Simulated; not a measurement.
SrF2 (fluorite), relaxed and computed with several functionals (plane waves, PAW). Much of their spread follows the volume that each gives.

| functional | V (Å³/atom) | B₀ by P(V) fit (GPa) |
|---|---|---|
| PBEsol | 15.90 | 72.9 |
| LDA | 15.13 | 85.3 |
| PBE | 16.75 | ? |
| r²SCAN | 16.18 | 74.3 |
| HSE06 | 16.35 | 69.5 |

### Question
Fit a straight line to ln B₀ against ln V and predict the withheld value.

### Answer
Least squares on the 4 shown rows: ln B₀ = -2.44 × ln V + (11.068), with a scatter of 2 %. For PBE this gives 66.1. The run itself gave 64.6, within the scatter.

All cells were relaxed under the symmetry of their starts (and spin orders); stability against distortions was not tested throughout. Spin–orbit coupling is left out wherever it is not named.

Potentials: the later of the program's two PAW sets.

The program is a plane-wave DFT code.
